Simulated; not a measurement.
BaF2 in space group P6_3/mmc (No. 194; Ba on 2c, F on 2a, F on 2d) at seven volumes, DFT-HSE06 with PAW potentials, shape and atoms relaxed at each. One row is withheld.

```csv
V (Å³/atom),P (GPa)
15.653,6.05
16.169,3.57
16.685,?
17.201,0.01
17.717,-1.24
18.233,-2.21
18.749,-2.98
```

Q: Fit the shown pressures and predict the withheld one.

A: Third-order Birch–Murnaghan: P = (3/2)B₀(x^(7/2) − x^(5/2))[1 + (3/4)(B′ − 4)(x − 1)] with x = (V₀/V)^(2/3). Least squares on the six rows gives V₀ = 17.205 Å³/atom, B₀ = 46.60 GPa, B′ = 6.80. At V = 16.685, x = 1.0207 and P = 1.59 GPa. The run itself gave 1.58 GPa.

The first step of the workflow began from a Materials Project structure, measured or hypothetical; the Crystallography Open Database copy checked does not list it. It is not the phase usual at ambient conditions (space group No. 225). The HSE06 relaxation kept the symmetry of its start; whether a distortion lowers the energy is not shown. Scalar-relativistic: spin–orbit coupling is off unless named, which matters more the heavier the elements.

Potentials: the later of the program's two PAW sets.
